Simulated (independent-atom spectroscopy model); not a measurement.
SnF₂: ion backscattering

Material: SnF₂, density 4.788 g/cm³ (from a cell in the Crystallography Open Database). Simulated ion backscattering from a thin film (Rutherford cross sections with L'Ecuyer screening, mean atomic weights, no energy loss or resonances); ideal resolution, and atoms about as light as the ion give no peak.

Conditions: 2.3 MeV ⁴He ions, scattering angle 170°.

```tsv
energy (keV)	assignment	relative intensity	kinematic factor	cross section (b/sr)
984	F	6.0	0.4278	0.0736
2012	Sn	100.0	0.8747	2.46
```
